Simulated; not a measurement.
A generated cell, not matched to a known phase here, of TiGe: Fm-3m (No. 225), cF8, rock salt type; a = b = c = 5.1936 Å, α = β = γ = 90.00°; Ge 4a (0.000, 0.000, 0.000); Ti 4b (0.500, 0.500, 0.500). Method: PBE (plane waves to 420 eV, PAW, scalar-relativistic). Element references, the lowest calculated here: Ge (Fd-3m), Ti (P6₃/mmc).

Predict the formation energy of this Fm-3m form of TiGe from the elements from PBE.

-0.47 eV/atom.

A lower structure of this composition may exist.

Static energies, no anion corrections, no zero-point energy. Values are rounded to 0.01 eV/atom. Not shown to be the ambient phase of their composition (a lower form may be missing, and a cell relaxed within its start's symmetry can be a saddle point): TiGe (Fm-3m). The compounds carry no spin polarisation.
